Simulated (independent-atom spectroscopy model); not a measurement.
**NdTlTe₂: ion backscattering**

Material: NdTlTe₂, density 6.807 g/cm³ (from a DFT-relaxed cell). Simulated ion backscattering from a thin film (Rutherford cross sections with L'Ecuyer screening, mean atomic weights, no energy loss or resonances); ideal resolution, and atoms about as light as the ion give no peak.

Input settings:

```yaml
task: "rbs"
elements: ["Nd", "Tl", "Te"]
counts: [1, 1, 2]
density: 6.807   # g/cm^3
ion: "H"
ion_energy: 0.2   # MeV
scattering_angle: 165   # deg
```

Conditions: 0.2 MeV ¹H ions, scattering angle 165°.

| energy (keV) | assignment | relative intensity | kinematic factor | cross section (b/sr) |
| --- | --- | --- | --- | --- |
| 193.9 | Te | 85.9 | 0.9694 | 86.3 |
| 194.6 | Nd | 56.6 | 0.9729 | 114 |
| 196.2 | Tl | 100.0 | 0.9808 | 201 |
